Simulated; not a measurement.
## Na4SeS in 4 trial structures

Na4SeS was placed in 4 structures, taken from a database of computed structures, borrowed from other compounds or built from prototypes, and relaxed with PBEsol and then r2SCAN+rVV10, symmetry kept. Energies are static, from a final single point; gaps are the least over its mesh and special points. Computed values for non-magnetic cells; some structures come from databases, others from prototypes and may be hypothetical.

```json
{"start": "Li4NCl type (No. 166)", "ends in": "R-3m", "volume (Å³/atom)": "24.15", "energy, r2SCAN+rVV10 (meV/atom)": "0", "gap, r2SCAN+rVV10 (eV)": "2.69", "shaken (PBEsol)": "returns (12 atoms)"}
{"start": "database cell P4/mmm (6 atoms)", "ends in": "P4/mmm", "volume (Å³/atom)": "24.14", "energy, r2SCAN+rVV10 (meV/atom)": "0", "gap, r2SCAN+rVV10 (eV)": "2.78", "shaken (PBEsol)": "returns (12 atoms)"}
{"start": "Be4AlNi type (No. 216)", "ends in": "F-43m", "volume (Å³/atom)": "21.19", "energy, r2SCAN+rVV10 (meV/atom)": "977", "gap, r2SCAN+rVV10 (eV)": "metal", "shaken (PBEsol)": "falls 803 meV"}
{"start": "Ta4CoNi type (No. 97)", "ends in": "I4/mmm", "volume (Å³/atom)": "24.95", "energy, r2SCAN+rVV10 (meV/atom)": "234", "gap, r2SCAN+rVV10 (eV)": "0.72", "shaken (PBEsol)": "returns (12 atoms)"}
```
Energies count from the lowest cell; the last column tells what a randomly displaced small cell does when relaxed without symmetry, which tests only the distortions that fit it.

The two lowest cells, from Li4NCl type (No. 166) and database cell P4/mmm (6 atoms), differ by 0 meV an atom, too little for a functional to decide. Other structures, not tried here, could lie lower.

The falls are PBEsol's, in meV an atom on the shaken cell's own mesh; a cell that falls isn't a minimum, and its place in the table may change once it distorts.

The cells in order of energy (the first three):
- Li4NCl type (No. 166): R-3m, 24.15 Å³ an atom. Around Na lie 3 S at 2.85 Å and 1 Se at 2.92 Å; around Na lie 1 S at 2.80 Å and 3 Se at 2.89 Å; around Se lie 8 Na at 2.89–2.92 Å; around S lie 8 Na at 2.80–2.85 Å.
- database cell P4/mmm (6 atoms): P4/mmm, 24.14 Å³ an atom. Around Na lie 2 S at 2.84 Å and 2 Se at 2.89 Å; around Se lie 8 Na at 2.89 Å; around S lie 8 Na at 2.84 Å.
- Ta4CoNi type (No. 97): I4/mmm, 24.95 Å³ an atom. Na is surrounded by 2 Se at 2.92 Å and 2 S at 2.92 Å; Se is surrounded by 8 Na at 2.92 Å; S is surrounded by 8 Na at 2.92 Å.

The lowest symmetric cell:
```
CELL_PARAMETERS angstrom
2.34014 1.35108 7.63914
-2.34014 1.35108 7.63914
0.00000 -2.70216 7.63914
ATOMIC_POSITIONS crystal
Na 0.87238 0.87238 0.87238
Na 0.12762 0.12762 0.12762
Na 0.62231 0.62231 0.62231
Na 0.37769 0.37769 0.37769
Se 0.00000 0.00000 0.00000
S 0.50000 0.50000 0.50000
```

Spin-orbit coupling is left out.

Wall time of the runs: r2SCAN+rVV10 single point (4 runs, 6 atoms), 13 to 24 s each on 2 threads; PBEsol relaxation (8 runs, 6 to 12 atoms), 4.2 s to 6 min each on 2 threads, plus one NVIDIA H100 GPU for 4 of the runs; r2SCAN+rVV10 relaxation (4 runs, 6 atoms), 33 to 48 s each on 2 threads. They ran on 2 threads of AMD EPYC 7R13 (Zen 3), plus one NVIDIA H100 GPU for 4 of the runs. This isn't a like-for-like benchmark. The hosts were shared with other jobs. The program was a development build.
